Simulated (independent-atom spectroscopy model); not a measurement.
## KSO₃F: microprobe k-ratios

Material: KSO₃F, density 2.279 g/cm³ (from a DFT-relaxed cell). k-ratios are calculated against notional pure-element standards by Monte Carlo with 8000 tracks; absorption is included, secondary fluorescence is not, and H to Be give no line. Absorption of lines under 1 keV comes from tables that are poor there, so their k-ratios are uncertain by tens of per cent; lines near an edge of the matrix are ill-defined too.

Beam 20 keV at normal incidence, take-off angle 40°.

```csv
line,mass share (%),k-ratio,k / mass fraction,escaping fraction,mean depth (nm)
K Kα,28.3,0.241,0.85,0.85,1300
S Kα,23.2,0.208,0.90,0.82,1300
O Kα,34.7,0.0687,0.20,0.10,1500
F Kα,13.8,0.0223,0.16,0.10,1400
```

Run: 0.95 s of CPU time on 1 thread of Intel(R) Xeon(R) Processor @ 2.60GHz (shared host), peak memory 0.87 GiB. The time includes the standards where they had not yet been cached.
